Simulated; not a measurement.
Li, first-principles data

Li:
```xyz
1
Lattice="0.0000 2.1618 2.1618 2.1618 0.0000 2.1618 2.1618 2.1618 0.0000" Properties=species:S:1:pos:R:3 pbc="T T T"
Li     0.0000     0.0000     0.0000
```

Space group Fm-3m (No. 225), fcc (Cu type); conventional cell a = b = c = 4.324 Å, α = β = γ = 90.00°.

Method: DFT-PBE with PAW potentials. The cell and atoms are relaxed at this level. Other levels are named where they apply.

### Cell and energy

| Item | Value |
|---|---|
| Volume per atom | 20.21 Å³ |
| Density | 0.57 g/cm³ |

### Electronic structure

| Property | Value |
|---|---|
| Electronic character | metallic (no gap) |
| Density of states at the Fermi level | 0.52 states/eV per atom (mean over ±0.08 eV) |

### Mechanics

| Item | Value |
|---|---|
| Bulk modulus (Birch–Murnaghan fit) | 13.9 GPa |
| Pressure derivative B′ | 3.3 |
| Elastic constants (relaxed ions, GPa) | C11 = 16.4, C12 = 12.6, C44 = 10.6 |
| Mechanical stability | stable (all eigenvalues of C positive) |
| Hill bulk and shear moduli | 13.9 and 5.4 GPa |
| Young's modulus | 14.4 GPa |
| Poisson's ratio | 0.33 |
| Debye temperature from the elastic constants | 377 K |

### Phonons

| Property | Result |
|---|---|
| Dynamical stability on the path | stable (no imaginary branch) |
| Zero-point energy | 40.8 meV/atom |
| Vibrational entropy at 300 K | 26.6 J/(K·mol of atoms) |

A made-up cell: these elements were put on the sites of a structure type; the Crystallography Open Database files this formula in space group No. 225, but the cells were not matched. It is not the phase usual at ambient conditions (space group No. 229). The PBE relaxation kept the symmetry of its start. As this level gives no gap, shear constants depend on the k-mesh and smearing (Fermi–Dirac, 0.1 eV here). As this level gives no gap, phonon frequencies hold no LO–TO term and depend on the k-mesh and smearing (Fermi–Dirac, 0.1 eV here).

Potentials: the later of the program's two PAW sets.
